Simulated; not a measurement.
Hf₃N₄ (I-43d), relaxed and computed with several functionals (plane waves, PAW).

| functional | a (Å) | gap (eV) | ΔH_f (eV/atom) | B₀ by P(V) fit (GPa) |
|---|---|---|---|---|
| r²SCAN | 6.708 | 1.35 | -1.78 | 206 |
| PBEsol | 6.651 | 1.02 | -1.71 | 240 |
| LDA | 6.597 | 1.01 | -1.91 | 264 |

All cells were relaxed under the symmetry of their starts (and spin orders); stability against distortions was not tested throughout. Rows with no word on spin ran without spin polarisation. Spin–orbit coupling is left out wherever it is not named.

Potentials: the later of the program's two PAW sets.

The program is a plane-wave DFT code.

Formation energies count from the lowest solids of the elements computed at the same level, not from gases.
